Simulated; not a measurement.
BeO (wurtzite, P6_3mc) at seven volumes, PBEsol (plane waves, PAW), shape and atoms relaxed at each. One row is withheld.

```csv
V (Å³/atom),P (GPa),gap on the k-mesh (eV)
6.247,24.45,8.53
6.453,?,?
6.659,7.01,7.83
6.865,0.00,7.51
7.071,-6.09,7.21
7.277,-11.37,6.92
7.483,-15.96,6.64
```

Problem. Fit the shown pressures and predict the withheld one.

Solution. P = (3/2)B₀(x^(7/2) − x^(5/2))[1 + (3/4)(B′ − 4)(x − 1)] with x = (V₀/V)^(2/3). Least squares on the six rows gives V₀ = 6.865 Å³/atom, B₀ = 217 GPa, B′ = 3.73. At V = 6.453, x = 1.0421 and P = 15.07 GPa. The run itself gave 15.11 GPa.

Problem. Do the same for the gap.

Solution. A parabola in y = ln(V/V₀) gives E_g = 7.51 + (-10.4)y + (4)y² eV; at y = -0.0619 that is 8.17 eV. The run gave 8.17 eV.

Symmetry was held in the PBEsol relaxation; phonons on a q-mesh show no instability.

Potentials: the later of the program's two PAW sets.
